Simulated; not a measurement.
The relaxed structure here is a generated cell of TaAs: the first start was made by placing the elements on the sites of a structure type, and the end was not matched to a known phase here, so it may be hypothetical. Known forms of TaAs include space group No. 109.

The end point of a relaxation of TaAs. Space group P-6m2 (No. 187), AFLOW prototype AB_hP2_187_d_a (B_h, as in WC). These are r2SCAN (plane waves to 500 eV, PAW, scalar-relativistic) values and carry that method's errors.

Space group P-6m2 (No. 187); a = 3.408 Å, b = 3.408 Å, c = 3.451 Å, α = 90.00°, β = 90.00°, γ = 120.00°

```tsv
atom	site	symmetry	x	y	z
Ta	1a	-6m2	0.0000	0.0000	0.0000
As	1f	-6m2	0.6667	0.3333	0.5000
```

| Property | Result |
|---|---|
| Volume per atom | 17.35 Å³ |
| Band gap | no gap (metallic) |
| Density of states at the Fermi level | about 0.12 states/eV/atom (0.05 eV Fermi–Dirac broadening, 16×16×14 k-mesh) |
| Shortest distances | As–Ta 2.62 Å; Ta–Ta 3.41 Å; As–As 3.41 Å |
| k-mesh | 16×16×14 |

Band energies at high-symmetry points (eV from the Fermi level; labels of this space group; no spin-orbit coupling), from −5 eV up to 1.7 eV:

```tsv
point	energies
Γ	-3.00 -2.30 -2.30 -0.92
M	-3.25 -2.45 -0.89 1.24
K	-4.77 -3.11 0.00 1.17
A	-1.45 -1.45 -0.20 -0.20
L	-3.44 -0.92
H	-3.26 -0.63
```

No spin polarisation in the result.

The run could not lose the symmetry of its start, so the end can be a saddle point.

All atoms sit on sites fixed by symmetry, so only the cell could relax.
